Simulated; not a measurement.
Here is the system:

Relaxed MoP (WC type, space group P-6m2):

```yaml
crystal:
  lattice:
    - [3.23497, 0.00000, 0.00000]
    - [-1.61748, 2.80157, 0.00000]
    - [0.00000, 0.00000, 3.18157]
  atoms:
    - { symbol: Mo, position: [0.00000, 0.00000, 0.00000] }
    - { symbol: P, position: [0.66667, 0.33333, 0.50000] }
```

In this cell atom 1 (Mo, nearest neighbour P at 2.453 Å; its periodic images, 3.2 Å or more away, move with it) is moved by s along Cartesian [110], unit vector (0.707, 0.707, 0.000); all other atoms and the cell stay fixed.

Method: r2SCAN (plane waves to 500 eV, PAW, scalar-relativistic). k mesh 13×13×12 (Γ-centred), Fermi-Dirac smearing 0.05 eV. The energy includes the smearing's −TS. With partly filled bands, energies and forces of such displacements shift with the k mesh and the smearing. MoP is run without spin polarisation. MoP was relaxed with its symmetry unable to fall. ΔE is measured from the undisplaced structure.

The scan covers s from -0.490 to 0.490 Å in 11 points.

Problem. Is this a single well or a double well?

Solution. A single well with its minimum at or next to zero displacement.

Problem. Is the energy the same for displacements of ±0.490 Å, and if not, which side lies higher?

Solution. Not even: the positive side lies higher at ±0.490 Å. With its periodic images moving along, the atom's site symmetry in this cell is -6m2.

Problem. What force acts on the atom along the line at s = -0.490 Å?

Solution. 4.48 eV/Å.

Problem. What is the force constant k = d²E/ds² of this move at s = 0?

Solution. 14.4 eV/Å².

(A displaced cell: forces are minus the slopes of the energy, force constants its curvatures, and phonons follow from these.)
